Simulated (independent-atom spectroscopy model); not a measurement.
Calculated for a thin film: kinematic factor at the mean atomic weight, Rutherford cross section in the laboratory frame with L'Ecuyer screening, area = atoms × cross section. Energy loss, isotope splitting and nuclear resonances are left out, resolution is ideal, and atoms about as light as the ion give no peak. Conditions: 2.3 MeV ⁴He ions, scattering angle 170°.

Q: Which composition gives this spectrum?

```
energy (keV)  relative intensity
        1466                43.0
        1530                18.0
        1791                21.2
        2072               100.0
```

In this model the signal per atom, relative to the largest, is 0.0717 for the peak at 1466, 0.0900 for the peak at 1530, 0.212 for the peak at 1791, 1.00 for the peak at 2072.

A. K₂Eu₂Cu₃Cl₁₂
B. K₂Eu₂Cu₃Cl₇
C. K₂EuCuCl₆
D. K₂Eu₂CuCl₁₂

A: C. Assignments: 1466 Cl, 1530 K, 1791 Cu, 2072 Eu. Intensity over signal per atom gives Cl 43.0/0.0717 ≈ 600, K 18.0/0.0900 ≈ 200, Cu 21.2/0.212 ≈ 100, Eu 100.0/1.00 ≈ 100, in the ratio 6 : 2 : 1 : 1.
